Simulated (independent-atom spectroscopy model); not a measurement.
X-ray reflectivity of Bi₂Se₃ / VO₂ / CaF₂ / La₂O₃ / SiO₂

Model calculation of the specular X-ray reflectivity by Parratt recursion with Névot-Croce roughness and Henke factors; no beam divergence or background; θ is the grazing angle of incidence, not 2θ. Photon energy 8047.8 eV; layers from the top.

```
 layer  density (g/cm³)  thickness (nm)  roughness of its top (nm)
Bi₂Se₃             5.91            1.68                        0.5
   VO₂             3.99            3.38                       0.29
  CaF₂             2.73            6.39                       0.41
 La₂O₃             5.59            16.1                       0.86
  SiO₂              2.2       substrate                       0.35
```

(θ (°), log₁₀ R): (0.090, -0.02), (0.130, -0.03), (0.170, -0.05), (0.210, -0.07), (0.250, -0.13), (0.290, -0.39), (0.330, -2.02), (0.370, -0.98), (0.410, -1.30), (0.450, -1.36), (0.490, -1.29), (0.530, -1.64), (0.570, -2.48), (0.610, -2.34), (0.650, -2.39), (0.690, -3.26), (0.730, -2.75), (0.770, -2.41), (0.810, -2.62), (0.850, -3.33), (0.890, -3.17), (0.930, -3.01), (0.970, -3.52), (1.010, -4.23), (1.050, -3.23), (1.090, -3.14), (1.130, -3.52), (1.170, -3.63), (1.210, -3.26), (1.250, -3.26), (1.290, -3.70), (1.330, -4.16), (1.370, -3.69), (1.410, -3.65), (1.450, -4.11), (1.490, -4.45), (1.530, -3.93), (1.570, -3.89), (1.610, -4.34), (1.650, -5.12)

The reflectivity stays below one half from 0.29° on. Away from its ends the grid shows 9 minima deeper than 0.02 in log₁₀ R, and log₁₀ R is -5.1 at 1.65°.
